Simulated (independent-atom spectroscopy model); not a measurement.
X-ray reflectivity of Rh / W / SiC

Simulated: specular X-ray reflectivity by Parratt recursion with Névot-Croce roughness and Henke factors; no beam divergence or background; θ is the grazing angle of incidence, not 2θ. Photon energy 17479.3 eV; layers from the top.

| layer | density (g/cm³) | thickness (nm) | roughness of its top (nm) |
| --- | --- | --- | --- |
| Rh | 11.49 | 22.5 | 0.33 |
| W | 17.04 | 3.17 | 0.48 |
| SiC | 3.21 | substrate | 0.83 |

```
θ (°)  log₁₀ R
 0.07    -0.01
 0.09    -0.01
 0.11    -0.01
 0.13    -0.01
 0.15    -0.02
 0.17    -0.03
 0.19    -0.04
 0.21    -0.13
 0.23    -0.60
 0.25    -0.75
 0.27    -1.26
 0.29    -0.85
 0.31    -1.75
 0.33    -1.57
 0.35    -1.27
 0.37    -1.87
 0.39    -2.52
 0.41    -1.72
 0.43    -1.91
 0.45    -3.33
 0.47    -2.47
 0.49    -2.18
 0.51    -2.58
 0.53    -3.72
 0.55    -2.81
 0.57    -2.71
 0.59    -3.10
 0.61    -3.41
 0.63    -3.20
 0.65    -3.24
 0.67    -3.37
 0.69    -3.39
 0.71    -3.54
 0.73    -3.73
 0.75    -3.56
 0.77    -3.50
 0.79    -3.77
 0.81    -4.14
 0.83    -3.79
 0.85    -3.67
 0.87    -3.94
 0.89    -4.43
 0.91    -4.08
 0.93    -3.90
 0.95    -4.10
 0.97    -4.57
 0.99    -4.40
 1.01    -4.17
 1.03    -4.27
 1.05    -4.63
```

The reflectivity stays below one half from 0.23° on. Away from its ends the grid shows 10 minima deeper than 0.02 in log₁₀ R, and log₁₀ R is -4.6 at 1.05°. Above the critical angle this step would barely resolve the fastest fringes.
